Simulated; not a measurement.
The relaxed structure here is a generated cell of Pd: the first start was made by placing the elements on the sites of a structure type, and the end was not matched to a known phase here, so it may be hypothetical. Known forms of Pd include space group No. 225.

The end point of a relaxation of Pd. Computed with PBEsol (plane waves to 420 eV, PAW, scalar-relativistic).

```xyz
1
Lattice="-1.5421 1.5421 1.5421 1.5421 -1.5421 1.5421 1.5421 1.5421 -1.5421" Properties=species:S:1:pos:R:3 pbc="T T T"
Pd     0.0000     0.0000     0.0000
```

Find the space group and the Wyckoff positions (tolerance 0.01 Å).

Space group Im-3m (No. 229); a = b = c = 3.0842 Å, α = β = γ = 90.00°

```json
[
 {"atom": "Pd", "site": "2a", "symmetry": "m-3m", "x": "0.0000", "y": "0.0000", "z": "0.0000"}
]
```

This is the bcc (W type).

Give the shortest distances between elements (the closest pairs, up to four, under 3.6 Å).

Pd–Pd 2.67 Å.

| Property | Value |
|---|---|
| Volume per atom | 14.67 Å³ |
| Density | 12.05 g/cm³ |
| Band gap | zero (metallic) |
| Density of states at the Fermi level | about 1.3 states/eV/atom (0.05 eV Fermi–Dirac broadening, 21×21×21 k-mesh) |

The calculation was run without spin polarisation, so magnetism was not tested.

The run could not lower the symmetry of its start; a shaken copy of this end point relaxes with PBEsol to Fm-3m (No. 225), 0.06 eV/atom lower.
